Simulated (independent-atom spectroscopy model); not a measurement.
## X-ray reflectivity of Ru / AlN / SnO₂ / MgO

Calculated: specular X-ray reflectivity by Parratt recursion with Névot-Croce roughness and Henke factors; no beam divergence or background; θ is the grazing angle of incidence, not 2θ. Photon energy 17479.3 eV; layers from the top.

```csv
layer,density (g/cm³),thickness (nm),roughness of its top (nm)
Ru,12.08,51,0.62
AlN,3.07,46.5,0.55
SnO₂,6.05,4.51,0.42
MgO,3.58,substrate,0.19
```

(θ (°), log₁₀ R): (0.060, -0.01), (0.070, -0.01), (0.080, -0.01), (0.090, -0.01), (0.100, -0.01), (0.110, -0.01), (0.120, -0.01), (0.130, -0.01), (0.140, -0.02), (0.150, -0.02), (0.160, -0.02), (0.170, -0.02), (0.180, -0.03), (0.190, -0.03), (0.200, -0.05), (0.210, -0.09), (0.220, -0.37), (0.230, -0.84), (0.240, -0.92), (0.250, -1.02), (0.260, -0.92), (0.270, -1.38), (0.280, -1.15), (0.290, -1.70), (0.300, -1.42), (0.310, -1.34), (0.320, -2.23), (0.330, -1.80), (0.340, -1.48), (0.350, -3.42), (0.360, -1.89), (0.370, -1.82), (0.380, -2.45), (0.390, -2.17), (0.400, -2.02), (0.410, -2.31), (0.420, -3.34), (0.430, -2.13), (0.440, -2.34), (0.450, -3.22), (0.460, -2.67), (0.470, -2.33), (0.480, -2.80), (0.490, -3.48), (0.500, -2.64), (0.510, -2.61), (0.520, -3.43), (0.530, -3.05), (0.540, -2.79), (0.550, -2.93), (0.560, -4.52), (0.570, -2.93), (0.580, -3.05), (0.590, -3.26), (0.600, -5.05), (0.610, -2.94), (0.620, -3.37), (0.630, -3.58), (0.640, -4.25), (0.650, -3.04)

The reflectivity stays below one half from 0.22° on. Away from its ends the grid shows 13 minima deeper than 0.02 in log₁₀ R, and log₁₀ R is -3.0 at 0.65°. Above the critical angle this step would barely resolve the fastest fringes.
